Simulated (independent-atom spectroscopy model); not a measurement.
# X-ray reflectivity of Sn / NbN / InP

Calculated: specular X-ray reflectivity by Parratt recursion with Névot-Croce roughness and Henke factors; no beam divergence or background; θ is the grazing angle of incidence, not 2θ. Photon energy 6930.3 eV; layers from the top.

```
layer  density (g/cm³)  thickness (nm)  roughness of its top (nm)
   Sn             6.59            3.36                       0.49
  NbN             7.94            5.88                       0.15
  InP             4.81       substrate                       0.46
```

```
θ (°)  log₁₀ R
  0.1    -0.03
 0.15    -0.04
  0.2    -0.06
 0.25    -0.08
  0.3    -0.11
 0.35    -0.18
  0.4    -0.32
 0.45    -0.52
  0.5    -0.78
 0.55    -1.12
  0.6    -1.59
 0.65    -2.27
  0.7    -3.66
 0.75    -3.05
  0.8    -2.58
 0.85    -2.45
  0.9    -2.46
 0.95    -2.58
    1    -2.78
 1.05    -3.08
  1.1    -3.47
 1.15    -3.70
  1.2    -3.51
 1.25    -3.28
  1.3    -3.14
 1.35    -3.09
  1.4    -3.09
 1.45    -3.16
  1.5    -3.27
 1.55    -3.44
  1.6    -3.67
 1.65    -3.96
  1.7    -4.26
 1.75    -4.44
  1.8    -4.41
 1.85    -4.30
  1.9    -4.24
 1.95    -4.24
    2    -4.32
 2.05    -4.46
  2.1    -4.69
 2.15    -5.04
  2.2    -5.61
 2.25    -6.20
  2.3    -5.66
 2.35    -5.28
  2.4    -5.09
 2.45    -5.02
  2.5    -5.03
 2.55    -5.10
```

The reflectivity stays below one half from 0.4° on. Away from its ends the grid shows 4 minima deeper than 0.02 in log₁₀ R, and log₁₀ R is -5.1 at 2.55°.
